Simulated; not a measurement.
SiS₂:
```cif
data_S8Si4
_chemical_formula_sum 'S8 Si4'
_space_group_name_H-M_alt 'Ibam'
_space_group_IT_number 72
_space_group_name_Hall '-I 2 2c'
_cell_length_a 5.41349
_cell_length_b 9.55078
_cell_length_c 5.52681
_cell_angle_alpha 90.000
_cell_angle_beta 90.000
_cell_angle_gamma 90.000
loop_
_atom_site_label
_atom_site_type_symbol
_atom_site_symmetry_multiplicity
_atom_site_Wyckoff_symbol
_atom_site_fract_x
_atom_site_fract_y
_atom_site_fract_z
_atom_site_occupancy
S1 S 8 j 0.21679 0.11940 0.00000 1
Si1 Si 4 a 0.00000 0.00000 0.25000 1
```
(The calculation used a cell of 6 atoms; values per cell refer to that cell.)

Relaxed with PBE+D3(BJ).

Decompose the optical modes at the zone centre into irreducible representations, and say which are infrared and Raman allowed.

Point group mmm: Γ_opt = 2Ag + Au + 3B1g + B1u + 2B2g + 2B2u + 2B3g + 2B3u. Infrared: B1u, B2u, B3u. Raman: Ag, B1g, B2g, B3g.

Assign frequencies (DFPT, the unnamed program at the PBE+D3(BJ) level (PAW); without the LO–TO term).

B1g 84, Ag 143, B3g 168, B2g 176, B3u 181, B2u 189, B1g 337, Au 356, Ag 420, B2g 421, B3g 426, B1u 456, B2u 568, B3u 572, B1g 612 cm⁻¹.

Subscripts of B labels follow the axes of the standard setting.

The cell was relaxed with PBE+D3(BJ) under the symmetry of its start; phonons on a q-mesh show no instability.

Potentials: the later of the program's two PAW sets.
